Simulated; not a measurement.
Level of theory: DFT PBE, scalar-relativistic, plane waves, PAW. All cells share a 420 eV cutoff and Γ-centred k meshes spaced at most 0.3 Å⁻¹ (0.19 for metals, 2π included).

These are static lattice energies at zero pressure. The comparison covers the computed candidates alone. The k mesh leaves about 4 meV/atom of noise in metals. Spin–orbit coupling is left out. No run is spin-polarised.

4 distinct structures were compared, and only named types are asked about.

(1) Which is lower for TaTe3, the A15 or the Cu3Au (L1_2) structure, and by how much?

Answers

(1) The A15 structure, by 400 meV/atom. It takes 24.6 Å³/atom against 24.9.

Cost: 6 of the runs behind this (PBE cell relaxation) needed 34 s to 6.6 min of wall time each (median 3.2 min), on 1 to 4 threads of various Arm Neoverse and Intel Xeon processors (where recorded). Some shared hosts; development build.
